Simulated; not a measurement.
MoPd (CsCl type), relaxed and computed with several functionals (plane waves, PAW).

```
functional  a (Å)  ΔH_f (eV/atom)  B₀ by P(V) fit (GPa)
----------  -----  --------------  --------------------
r²SCAN      3.140            0.54                   229
PBEsol      3.120            0.46                   239
PBE         3.159            0.46                   212
```

Typed or built starts, not in the databases checked: MoPd, CsCl type. Unstable at this level: MoPd, CsCl type with r²SCAN; MoPd, CsCl type with PBEsol. All cells were relaxed under the symmetry of their starts (and spin orders); stability against distortions was not tested throughout. Named crystals with no word on spin ran without spin polarisation. Spin–orbit coupling is left out wherever it is not named.

Potentials: the earlier of the program's two PAW sets. The files were generated under PBE; for other functionals the program regenerates the frozen cores, and for LDA and PBEsol the local potential too.

The program is a plane-wave DFT code.

Formation energies count from the lowest solids of the elements computed at the same level, not from gases.
